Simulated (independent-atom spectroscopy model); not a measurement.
**Angle-resolved photoemission from 0.34 nm WO₃ on GaAs**

Calculated: angle-resolved photoelectron peak ratio of a uniform film on a substrate, with effective attenuation lengths from TPP-2M inelastic mean free paths (nominal band gaps) corrected for elastic scattering by the single-scattering albedo, Dirac-Hartree-Slater cross sections, magic-angle geometry in the dipole approximation. Angles are from the surface normal. Film WO₃ (6.9 g/cm³) on GaAs (5.32 g/cm³), photon energy 1486.7 eV, peaks W 4d5/2 (film) and Ga 2p3/2 (substrate).

Attenuation lengths: 1.79 nm for the film peak in the film, 0.741 nm for the substrate peak in the film and 0.826 nm in the substrate.

The ratio is R = R∞·[1 − exp(−d/(L_f cos θ))]/exp(−d/(L_s cos θ)), with L_f and L_s the first two lengths and R∞ = 0.7950 the ratio of the bulk signals, which holds the third.

```
emission angle (°)  film/substrate ratio
                 0                 0.217
                10                 0.222
                20                 0.237
                30                 0.265
                40                 0.317
                45                 0.358
                50                 0.414
                55                 0.498
```
